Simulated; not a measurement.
Starting cell, BaSi₂ (space group P-3m1):

```yaml
crystal:
  lattice:
    - [4.00537, 0.00000, 0.00000]
    - [-2.00268, 3.46875, 0.00000]
    - [0.00000, 0.00000, 10.31076]
  atoms:
    - { symbol: Ba, position: [0.00000, 0.00000, 0.00000] }
    - { symbol: Ba, position: [0.00000, 0.00000, 0.50000] }
    - { symbol: Si, position: [0.66667, 0.33333, 0.27934] }
    - { symbol: Si, position: [0.66667, 0.33333, 0.77934] }
    - { symbol: Si, position: [0.33333, 0.66667, 0.22066] }
    - { symbol: Si, position: [0.33333, 0.66667, 0.72066] }
```

The atoms are displaced by Q × the pattern below (from a DFPT mode at A = (0.0, 0.0, 0.5), largest move 1; Q in Å), at fixed cell. (q is in reciprocal vectors of the primitive cell; the cell shown is doubled to hold the pattern.)

```tsv
atom	x	y	z
Ba1	0.000	0.000	0.174
Ba2	0.000	0.000	-0.174
Si3	0.000	0.000	1.000
Si4	0.000	0.000	-1.000
Si5	0.000	0.000	-1.000
Si6	0.000	0.000	1.000
```

Level of theory: LDA (plane waves to 420 eV, PAW, scalar-relativistic). k mesh 13×13×5 (Γ-centred), Fermi-Dirac smearing 0.05 eV. Energies are smeared free energies. With partly filled bands, energies and forces of such displacements shift with the k mesh and the smearing. BaSi2 was relaxed with its symmetry unable to fall. This structure of BaSi2 comes from the Materials Project and wasn't matched to a measured cell, so whether it has been observed is unchecked; the measured ambient cells at hand have space group No. 62. ΔE is measured from the undisplaced structure. The last digit holds for this mesh only.

```csv
Q (Å),ΔE (meV/cell)
-0.2800,744.2
-0.2333,withheld
-0.1867,313.0
-0.1400,170.3
-0.0933,73.1
-0.0467,17.7
0.0000,0.0
0.0467,17.7
0.0933,73.1
0.1400,170.3
0.1867,313.0
0.2333,withheld
0.2800,744.2
```

### Question
Fit an even polynomial form (powers 2, 4, 6) to the given rows and predict ΔE at Q = 0.2333.

### Answer
Least squares on the 11 given rows: ΔE = (8187)·Q² + (27750)·Q⁴ + (-141500)·Q⁶, in meV/cell with Q in Å; root-mean-square residual 0.18 meV/cell. At 0.2333 the fit gives 505.0 meV/cell; the calculation gives 503.7 meV/cell, so the interpolation is off by 1.3 (+0.3 %). The quadratic term alone would give 445.6 meV/cell.

(A displaced cell: forces are minus the slopes of the energy, force constants its curvatures, and phonons follow from these.)
